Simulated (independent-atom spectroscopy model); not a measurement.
## LiFeGe₂O₆: neutron scattering length density

Material: LiFeGe₂O₆, density 4.49 g/cm³ (from a DFT-relaxed cell). Calculated from tabulated bound coherent scattering lengths (real part) and cross sections, with absorption scaled as 1/v; nuclear scattering only.

Wavelength 2.5 Å.

```
Scattering length density                                : 5.23 × 10⁻⁶ Å⁻²
Critical q                                               : 0.0162 Å⁻¹
Absorption coefficient                                   : 0.958 cm⁻¹
Incoherent coefficient                                   : 0.0149 cm⁻¹
N × coherent cross section (no crystal structure)        : 0.480 cm⁻¹
1/e length, absorption and incoherent                    : 10.3 mm
X-ray scattering length density at Cu Kα (rₑNΣf₁, Henke) : 34.6 × 10⁻⁶ Å⁻²
```
